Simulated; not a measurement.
Mg₂H₆Os:
```
Mg2H6Os
1.0
    0.00000     3.30922     3.30922
    3.30922     0.00000     3.30922
    3.30922     3.30922     0.00000
Mg H Os
2 6 1
Direct
  0.75000   0.75000   0.75000
  0.25000   0.25000   0.25000
  0.74436   0.74436   0.25564
  0.25564   0.25564   0.74436
  0.25564   0.74436   0.74436
  0.74436   0.25564   0.25564
  0.74436   0.25564   0.74436
  0.25564   0.74436   0.25564
  0.00000   0.00000   0.00000
```

Relaxed with PBEsol. Special points in fractions of this cell's reciprocal vectors: Γ (0.000, 0.000, 0.000); X (0.500, 0.000, 0.500); U (0.625, 0.250, 0.625); K (0.375, 0.375, 0.750); L (0.500, 0.500, 0.500); W (0.500, 0.250, 0.750).

Task: List the band energies nearest the valence-band maximum at these points for plane-wave PAW PBEsol.

Result: In eV from the valence-band maximum; about four levels below and three above (degenerate sets whole), none deeper than 8.9 eV; points with the same levels are listed once.

| k | below | above |
|---|---|---|
| Γ | -1.36 -1.36 -1.36 -1.13 -1.13 -1.13 | 5.85 6.52 7.11 7.11 7.11 |
| X | -2.68 -2.68 -1.88 0.00 0.00 | 3.26 5.89 7.12 |
| U | -1.75 -1.07 -0.16 -0.05 | 3.89 5.91 6.57 |
| L | -0.81 -0.81 -0.78 -0.46 -0.46 | 3.66 5.58 5.58 |
| W | -1.82 -0.54 -0.54 0.00 | 4.64 5.83 6.09 6.09 |

Space group Fm-3m. The first step of the workflow began from a Materials Project structure, measured or hypothetical; the Crystallography Open Database copy checked does not list it. Whether it is the stable phase at ambient conditions was not checked. The cell was relaxed with PBEsol under the symmetry of its start; its stability against distortions is not shown here. No spin polarisation was allowed. Spin–orbit coupling is left out wherever it is not named.

Potentials: the later of the program's two PAW sets.
